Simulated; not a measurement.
SiC3:
Space group P-4m2 (No. 115); a = 2.7834 Å, b = 2.7834 Å, c = 4.0971 Å, α = 90.00°, β = 90.00°, γ = 90.00°

```csv
atom,site,symmetry,x,y,z
C,1a,-4m2,0.0000,0.0000,0.0000
C,2g,2mm.,0.5000,0.0000,0.2106
Si,1c,-4m2,0.5000,0.5000,0.5000
```

Relaxed with PBEsol. PBEsol (plane waves, PAW) gives a gap of 1.15 eV.

### Question
What gap does HSE06 give on the same cell (PAW)?

### Answer
2.22 eV, 1.07 eV more. The hybrid was solved on a coarser mesh and at special points; the gap given is the minimum over both.

Cost on shared cores: the PBEsol run (SCF on a 10×10×7 mesh, then bands and DOS) roughly 40 core-seconds, the HSE06 run (SCF on 7×7×5, then a few points) very roughly 100 core-seconds; the tasks are unlike.

The start of the workflow was typed in or built on a structure type; neither database checked (COD, Materials Project) lists it. Whether it is the stable phase at ambient conditions was not checked. Symmetry was held in the PBEsol relaxation; whether a distortion lowers the energy is not shown. Its formation energy is positive at this level, so the cell may be metastable or incomplete.

Potentials: the earlier of the program's two PAW sets. The files were generated under PBE; for other functionals the program regenerates the frozen cores, and for LDA and PBEsol the local potential too.
